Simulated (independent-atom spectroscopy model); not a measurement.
Simulated: specular X-ray reflectivity by Parratt recursion with Névot-Croce roughness and Henke factors; no beam divergence or background; θ is the grazing angle of incidence, not 2θ. Photon energy 8047.8 eV (λ = 1.5406 Å).

Question: A film of Ru lies on Al₂O₃ (density 3.95 g/cm³, roughness 0.37 nm). What thickness, density and surface roughness give this curve?

(θ (°), log₁₀ R): (0.070, -0.01), (0.090, -0.01), (0.110, -0.02), (0.130, -0.02), (0.150, -0.02), (0.170, -0.03), (0.190, -0.03), (0.210, -0.03), (0.230, -0.04), (0.250, -0.04), (0.270, -0.05), (0.290, -0.05), (0.310, -0.06), (0.330, -0.07), (0.350, -0.08), (0.370, -0.09), (0.390, -0.10), (0.410, -0.12), (0.430, -0.15), (0.450, -0.20), (0.470, -0.32), (0.490, -0.54), (0.510, -0.73), (0.530, -0.96), (0.550, -1.01), (0.570, -1.23), (0.590, -1.32), (0.610, -1.32), (0.630, -1.69), (0.650, -1.52), (0.670, -1.61), (0.690, -2.03), (0.710, -1.76), (0.730, -1.81), (0.750, -2.32), (0.770, -2.05), (0.790, -1.95), (0.810, -2.43), (0.830, -2.47), (0.850, -2.13)

Answer: The curve was made with thickness 52.8 nm, density 12.19 g/cm³ and roughness 0.79 nm. In a fit the fringe spacing fixes the thickness, the fringe contrast, and the critical angle where the film's is the higher one, the density, and the decay at high angle the roughness. Three successive clear minima on this grid, from 0.69° to 0.83°, give λ/(2Δsin θ) ≈ 63 nm without a refraction correction.
